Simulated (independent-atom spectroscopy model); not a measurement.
ErSi₂Cu₂: microprobe k-ratios

Material: ErSi₂Cu₂, density 7.629 g/cm³ (from a DFT-relaxed cell). Simulated microprobe data: single-scattering Monte Carlo (8000 tracks, Dirac elastic cross sections, Joy-Luo stopping), k-ratios against notional pure-element standards, absorption on the way out, no fluorescence or Coster-Kronig feeding. H to Be give no line.

Input settings:

```yaml
task: "epma"
elements: ["Er", "Si", "Cu"]
counts: [1, 2, 2]
density: 7.629   # g/cm^3
beam_energy: 20.0   # keV
take_off_angle: 40   # deg
```

Beam 20 keV at normal incidence, take-off angle 40°.

```tsv
line	mass share (%)	k-ratio	k / mass fraction	escaping fraction	mean depth (nm)
Er Lα	47.7	0.421	0.88	0.96	290
Si Kα	16.0	0.0755	0.47	0.34	380
Cu Kα	36.3	0.375	1.03	0.97	280
```

Run: 0.90 s of CPU time on 1 thread of Intel(R) Xeon(R) Processor @ 2.60GHz (shared host), peak memory 0.87 GiB. The time includes the standards where they had not yet been cached.
